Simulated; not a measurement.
A starting guess for W2N:

```
CELL_PARAMETERS angstrom
      2.91315     0.00000     0.00000
     -1.45658     2.52286     0.00000
      0.00000     0.00000     4.69952
ATOMIC_POSITIONS crystal
  N  0.00000 0.00000 0.00000
  W  0.33333 0.66667 0.25200
  W  0.66667 0.33333 0.74800
```

Q: What pressure and largest force component does PBE in a plane-wave PAW code find here?

A: 34.9 GPa and 2.64 eV/Å.

Q: Cell and atoms are relaxed under the start's symmetry. What changes?

A: The volume grows by 7.3 % and the energy changes by -225 meV/atom; space group P-3m1. Structure at the end of this first relaxation, on a coarse k-mesh:
```
CELL_PARAMETERS angstrom
      2.82712     0.00000     0.00000
     -1.41356     2.44836     0.00000
      0.00000     0.00000     5.35174
ATOMIC_POSITIONS crystal
  N  0.00000 0.00000 0.00000
  W  0.33333 0.66667 0.26904
  W  0.66667 0.33333 0.73096
```

The cell is a constructed one: a structure type filled with these elements; neither database checked (COD, Materials Project) lists it. Whether it is the stable phase at ambient conditions was not checked. Symmetry was held in the PBE relaxation; whether a distortion lowers the energy is not shown. The run is not spin-polarised. Spin–orbit coupling is left out wherever it is not named.

Potentials: the later of the program's two PAW sets.
